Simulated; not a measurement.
The relaxed structure here is a generated cell of TaN: the first start was made by placing the elements on the sites of a structure type, and the end was not matched to a known phase here, so it may be hypothetical. Known forms of TaN include space group No. 225.

The end point of a relaxation of TaN. The numbers are results of r2SCAN (plane waves to 500 eV, PAW, scalar-relativistic), not measurements.

```
CELL_PARAMETERS angstrom
      2.94906     0.00000     0.00000
      0.00000     2.94906     0.00000
      0.00000     0.00000     3.08885
ATOMIC_POSITIONS crystal
  Ta 0.50000 0.50000 0.00000
  N  0.00000 0.00000 0.00000
```

Question: Find the space group and the Wyckoff positions (tolerance 0.01 Å).

Answer: Space group P4/mmm (No. 123); a = b = 2.9491 Å, c = 3.0888 Å, α = β = γ = 90.00°

| atom | site | symmetry | x | y | z |
|---|---|---|---|---|---|
| Ta | 1c | 4/mmm | 0.5000 | 0.5000 | 0.0000 |
| N | 1a | 4/mmm | 0.0000 | 0.0000 | 0.0000 |

Question: Give the shortest distances between elements (the closest pairs, up to four, under 3.6 Å).

Answer: N–Ta 2.09 Å; Ta–Ta 2.95 Å; N–N 2.95 Å.

The volume per atom is 13.43 Å³ and the band gap comes out as no gap (metallic). The density of states at the Fermi level is about 0.31 states/eV/atom (0.05 eV Fermi–Dirac broadening, 16×16×15 k-mesh).

No spin polarisation in the result.

The run could not lose the symmetry of its start: the end is stationary, and may be a saddle point rather than a minimum.
